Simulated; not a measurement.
CdSe (P6_3mc), relaxed and computed with several functionals (plane waves, PAW).

```
functional  a (Å)   c (Å)  V (Å³/atom)  gap (eV)  B₀ by P(V) fit (GPa)
----------  -----  ------  -----------  --------  --------------------
PBE         4.382  21.461        29.74      0.51                  44.7
r²SCAN          ?       ?            ?         ?                     ?
HSE06       4.346  21.274        29.00      1.49                  50.3
```

### Question
Fill in the missing entries.

### Answer

- r²SCAN, a (Å): 4.338
- r²SCAN, c (Å): 21.241
- r²SCAN, V (Å³/atom): 28.85
- r²SCAN, gap (eV): 1.06
- r²SCAN, B₀ by P(V) fit (GPa): 51.5

Built on a structure type that need not be the filed one of that space group: CdSe, P6_3mc (Pearson symbol hP12). Not the usual ambient phase: CdSe, P6_3mc (Pearson symbol hP12). All cells were relaxed under the symmetry of their starts (and spin orders); stability against distortions was not tested throughout. Scalar-relativistic: spin–orbit coupling is off unless named, which matters more the heavier the elements.

Potentials: the later of the program's two PAW sets.

The program is a plane-wave DFT code.
